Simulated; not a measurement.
## CdInS$_{2}$: settings compared

Launch command:

```bash
dft run input.yaml --threads 1 --pin off --max-ram 2560MiB --backend cpu --events-out ev --progress --plain --runs-dir out
```

Input:

```yaml
crystal:
  lattice:
    - [3.706123, 0.0, 0.0]
    - [-1.853062, 3.2096, 0.0]
    - [0.0, 0.0, 14.50349]
  atoms:
    - { symbol: Cd, position: [0.3333, 0.6667, 0.5] }
    - { symbol: S, position: [0.0, 0.0, 0.333] }
    - { symbol: S, position: [0.0, 0.0, 0.667] }
    - { symbol: S, position: [0.3333, 0.6667, 0.167] }
    - { symbol: S, position: [0.3334, 0.6667, 0.833] }
    - { symbol: Cd, position: [0.0, 0.0, 0.0] }
    - { symbol: In, position: [0.6667, 0.3333, 0.25] }
    - { symbol: In, position: [0.6666, 0.3333, 0.75] }
  symmetry: { tolerance: 0.0003 }
kpoints:
  mp_grid: { grid: [6, 6, 2], shift: [0, 0, 0] }
magnetization:
  spin_polarized: false
scf:
  occupations: { method: fermi_dirac, width: 0.0185 }
hamiltonian:
  pseudopotentials: { kind: paw }
  xc: pbe
basis:
  ecutwfc: 420
output:
  forces: true
  stress: true
  eigenvalues: true
  write_density: true
  write_potential: true
  elf: true
  volumetric_format: npy
```

Origin of the cell: a known structure type with other elements, at an estimated volume, so it need not be a known compound.

Output of this run (shortened):

```
Warning: the atoms were moved onto the symmetric positions of the space group found under crystal.symmetry.tolerance 3.0e-4 (fractional; no operation is sought that the atoms, as they stand i […]
Pseudopotentials: kind: paw
Pseudopotential: Cd, paw, valence charge 20, recommended cutoff 420 eV (normal), Cd.paw
Pseudopotential: S, paw, valence charge 6, recommended cutoff 420 eV (normal), S.paw
Pseudopotential: In, paw, valence charge 13, recommended cutoff 420 eV (normal), In.paw
Functional definition: PBE
  exchange = pbe_x(kappa = kappa, mu = beta*pi^2/3)
  correlation = pbe_c(beta = beta)
Crystal: 8 atoms, lattice volume = 172.522 Å³
Basis set: ecut = 420 eV, 3385 PW (Γ), exchange–correlation on 50×50×200 points (8 copies of the dense FFT grid, shifted against one another)
Bands: 54, of which v1, the nominal top of the filled ones, is band 45 counted from 1 (44 counted from 0)
Symmetry: 24 space group operations
[… 8 lines left out …]
Initial density: superposition of atomic densities (neutral atoms: chi_scale 0, normalization atom), corrected by the library's trained network
Functional: x = pbe(κ = 0.804, μ = 0.219515), c = pbe(β = 0.066725)
SCF iter   1: F=—  HF=-31313.042106 eV  Δρ=1.88e-3  dr2=1.81e-2
SCF iter   2: F=—  HF=-31313.039407 eV  Δρ=1.03e-3  dr2=4.62e-3  defer=51
SCF iter   3: F=—  HF=-31313.039175 eV  Δρ=2.31e-4  dr2=1.07e-4  defer=51
SCF iter   4: F=—  HF=-31313.039241 eV  Δρ=7.41e-5  dr2=1.30e-5  defer=51
SCF iter   5: F=—  HF=-31313.039166 eV  Δρ=2.31e-5  dr2=2.15e-6  defer=51
SCF iter   6: F=—  HF=-31313.039166 eV  Δρ=9.68e-6  dr2=3.31e-7  defer=51
SCF iter   7: F=-31313.039166 eV  HF=-31313.039166 eV  Δρ=4.07e-6  dr2=3.37e-8
SCF 1 converged in 7 iterations: F = -31313.039166 eV  dr2 = 3.37e-8
SCF converged after 7 iterations
Free energy (F): -31313.039166 eV
Harris-Foulkes:  -31313.039166 eV  (|F-HF|=1.92e-8)
Internal energy: -31313.028386 eV  (E = F + TS)
E sigma→0 (E₀):  -31313.033776 eV
Entropy (-TS):   -0.010780 eV (-1.348 meV/atom)
Fermi energy:    9.482954 eV
--- Per-component energies (eV) ---
  E_band       = -967.163178
  E_kinetic    = 1941.402124
  E_local      = -9999.211332  (includes V_loc(G=0)·N_el)
  E_nonlocal   = 921.735816
  E_hartree    = 4442.580756
  E_xc         = -1175.572954
  E_vxc        = -996.079292  (∫ρ·V_xc dr)
  E_paw        = -18886.159962  (= ΣΔE_a)
  E_vpaw       = -1720.186976  (= ΣTr[D̂ρ^β])
  E_aug_tail   = 0.000085  (compensation charges beyond the density's cutoff)
  E_ewald      = -8557.802918
  E_smearing   = -0.010780  (= −TS)
  Σ components = -31313.039166   (vs F -31313.039166, Δ=0.00e0)
--- Forces (eV/Å), atoms counted from 1 ---
  atom   1  Cd    -0.000000     0.000000     0.000000
  atom   2  S      0.000000     0.000000     3.445404
  atom   3  S      0.000000     0.000000    -3.445404
  atom   4  S     -0.000000    -0.000000    -3.445404
  atom   5  S     -0.000000    -0.000000     3.445404
  atom   6  Cd    -0.000000    -0.000000     0.000000
  atom   7  In    -0.000000     0.000000     0.000000
  atom   8  In     0.000000     0.000000     0.000000
  max |Σ_I F_I| component: 4.44e-16 eV/Å
--- Stress (GPa, compression-positive) ---
       14.871184       0.000000       0.000000
        0.000000      14.871184       0.000000
        0.000000       0.000000      11.046074
  P = ⅓ Tr σ = 13.5961 GPa (135.961 kbar)
```

The same input was run again with these changes:

1. `scf.occupations.method` fermi_dirac → gaussian; `scf.occupations.width` 0.0185 → 0.001
2. `basis.xc_grid` default → 1; `scf.initial_density.chi_scale` default → 0.0; `scf.occupations.width` 0.0185 → default; `scf.occupations.method` fermi_dirac → tetrahedron
3. `scf.occupations.method` fermi_dirac → tetrahedron_uncorrected; `scf.occupations.width` 0.0185 → default
4. `scf.convergence.dr2_threshold` default → 1.0e-16; `scf.max_iter` default → 100

| run | end | SCF iterations | P (GPa) | max force component (eV/Å) | moment (μB) | ΔE(σ→0) (meV/atom) |
| --- | --- | --- | --- | --- | --- | --- |
| base | converged | 7 | 13.60 | 3.445 | – | 0 |
| 1 | converged | 8 | 13.60 | 3.443 | – | 0.45 |
| 2 | converged | 10 | 13.56 | 3.456 | – | -5.44 |
| 3 | converged | 7 | 13.73 | 3.432 | – | 12.59 |
| 4 | converged | 15 | 13.60 | 3.445 | – | 0.00 |

Energies are compared only where functional, datasets, charge and starting cell are the same.

Caveats of the base run: the k mesh is coarse if the cell is a metal.

Run 2: forces and stress under tetrahedra may miss the slope of the energy.

The base run ran for 13 s of wall time on 1 CPU thread(s) of a shared host, from the program's own first density.
